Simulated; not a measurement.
AlN (wurtzite, P6_3mc) under volume change, DFT-r²SCAN with PAW potentials, shape and atoms relaxed at each volume.

```tsv
V (Å³/atom)	E − E(relaxed) (meV/atom)	P (GPa)	gap on the k-mesh (eV)
9.465	64.1	23.65	5.70
9.777	27.1	14.61	5.42
10.089	6.4	6.78	5.14
10.401	0.0	0.00	4.87
10.714	5.8	-5.87	4.61
11.026	22.3	-10.95	4.36
11.338	48.0	-15.34	4.12
```

Problem. What does a third-order Birch–Murnaghan fit give for V₀, B₀ and B′?

Solution. V₀ = 10.40 Å³/atom, B₀ = 210 GPa, B′ = 3.8.

Problem. How does the gap respond to pressure near equilibrium?

Solution. dE_g/d ln V ≈ -8.8 eV, so dE_g/dP = −(dE_g/d ln V)/B₀ ≈ 42 meV/GPa (for the gap sampled on this mesh).

Symmetry was held in the r²SCAN relaxation; phonons on a q-mesh show no instability.

Potentials: the earlier of the program's two PAW sets. The files were generated under PBE; for other functionals the program regenerates the frozen cores, and for LDA and PBEsol the local potential too.
